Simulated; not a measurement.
CS14:
Space group R-3m, hexagonal axes (No. 166); a = b = 10.767 Å, c = 11.588 Å, α = β = 90.00°, γ = 120.00°

```
atom  site  symmetry       x       y       z
----  ----  --------  ------  ------  ------
S      18f        .2  0.0000  0.3072  0.0000
S      18h        .m  0.1294  0.2588  0.0983
C       3b       -3m  0.0000  0.0000  0.5000
S       6c        3m  0.0000  0.0000  0.3660
```
(The calculation used a cell of 15 atoms; values per cell refer to that cell.)

Relaxed at zero pressure with r²SCAN+D4 (plane waves, PAW).

Q: The volume is raised by 6 % and shape and atoms relax at that volume. What pressure results, and how do the axes share the change?

A: -0.5 GPa; a 1.9 %, b 1.9 %, c 2.2 %; the energy rises by 2 meV/atom.

Q: The gap sampled on the k-mesh is 2.58 eV before. And after?

A: 2.63 eV.

Q: Give the new structure.

A: 
Space group R-3m, hexagonal axes (No. 166); a = b = 10.9671 Å, c = 11.8401 Å, α = β = 90.00°, γ = 120.00°

```tsv
atom	site	symmetry	x	y	z
S	18f	.2	0.0000	0.3031	0.0000
S	18h	.m	0.1282	0.2564	0.0957
C	3b	-3m	0.0000	0.0000	0.5000
S	6c	3m	0.0000	0.0000	0.3689
```

The phase is kept; no other phase was compared at this pressure.

The workflow started from an entry of the Crystallography Open Database (COD). Whether it is the stable phase at ambient conditions was not checked. The r²SCAN+D4 relaxation kept the symmetry of its start; whether a distortion lowers the energy is not shown.

Potentials: the later of the program's two PAW sets.
